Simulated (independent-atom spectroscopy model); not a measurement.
Mg₃Fe₄O₇: electron backscattering and penetration

Material: Mg₃Fe₄O₇, density 4.759 g/cm³ (from a DFT-relaxed cell). Monte Carlo simulation with 6000 electron tracks, free-atom Dirac elastic cross sections and the Joy-Luo stopping power; no straggling, secondaries or channelling.

Beam tilt 70° from the normal.

```csv
beam (keV),backscatter coefficient,mean exit energy / beam energy,depth holding 99 % of tracks (nm),median deposition depth (nm),radius holding 90 % of exits (nm)
3,0.50,0.75,66,15,48
5,0.50,0.76,150,35,110
15,0.52,0.78,960,250,680
```

Run: 0.48 s of CPU time on 1 thread of Intel(R) Xeon(R) Processor @ 2.60GHz (shared host), peak memory 0.87 GiB.
